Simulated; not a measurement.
ScPd (CsCl type, Pm-3m), a = 3.2292 Å, b = 3.2292 Å, c = 3.2292 Å, α = 90.00°, β = 90.00°, γ = 90.00°.

Relaxed with LDA.

Q: Decompose the optical modes at the zone centre into irreducible representations, and say which are infrared and Raman allowed.

A: Point group m-3m: Γ_opt = T1u. Infrared: T1u. Raman: none.

Q: Assign frequencies (DFPT, LDA (plane waves, PAW)).

A: T1u 174 cm⁻¹.

The workflow started from a Materials Project entry (that database holds measured and hypothetical structures alike); the Crystallography Open Database files this formula in space group No. 221, but the cells were not matched. Whether it is the stable phase at ambient conditions was not checked. The cell was relaxed with LDA under the symmetry of its start; of distortions, only those at the zone centre were tested. The run is not spin-polarised. As this level gives no gap, phonon frequencies hold no LO–TO term and depend on the k-mesh and smearing (Fermi–Dirac, 0.1 eV here).

Potentials: the later of the program's two PAW sets.
